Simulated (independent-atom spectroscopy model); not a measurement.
**X-ray reflectivity of Ag / GaN**

Calculated: specular X-ray reflectivity by Parratt recursion with Névot-Croce roughness and Henke factors; no beam divergence or background; θ is the grazing angle of incidence, not 2θ. Photon energy 17479.3 eV; layers from the top.

```tsv
layer	density (g/cm³)	thickness (nm)	roughness of its top (nm)
Ag	10.4	1.98	0.2
GaN	6.15	substrate	0.66
```

```
θ (°)  log₁₀ R
  0.1    -0.02
 0.15    -0.08
  0.2    -0.96
 0.25    -1.38
  0.3    -1.68
 0.35    -1.93
  0.4    -2.16
 0.45    -2.37
  0.5    -2.58
 0.55    -2.78
  0.6    -2.97
 0.65    -3.16
  0.7    -3.35
 0.75    -3.53
  0.8    -3.69
 0.85    -3.85
  0.9    -3.98
 0.95    -4.10
    1    -4.20
 1.05    -4.30
  1.1    -4.39
 1.15    -4.47
  1.2    -4.56
 1.25    -4.64
  1.3    -4.73
 1.35    -4.81
  1.4    -4.90
 1.45    -4.98
  1.5    -5.07
 1.55    -5.15
  1.6    -5.24
 1.65    -5.32
  1.7    -5.40
 1.75    -5.48
  1.8    -5.56
 1.85    -5.64
  1.9    -5.71
 1.95    -5.79
    2    -5.87
 2.05    -5.94
  2.1    -6.02
 2.15    -6.10
  2.2    -6.17
 2.25    -6.25
  2.3    -6.33
 2.35    -6.40
  2.4    -6.48
 2.45    -6.55
  2.5    -6.63
 2.55    -6.71
  2.6    -6.78
 2.65    -6.86
  2.7    -6.94
 2.75    -7.01
  2.8    -7.09
 2.85    -7.17
  2.9    -7.25
 2.95    -7.32
    3    -7.40
 3.05    -7.48
```

The reflectivity stays below one half from 0.2° on. Away from its ends the grid shows no minima deeper than 0.02 in log₁₀ R, and log₁₀ R is -7.5 at 3.05°.
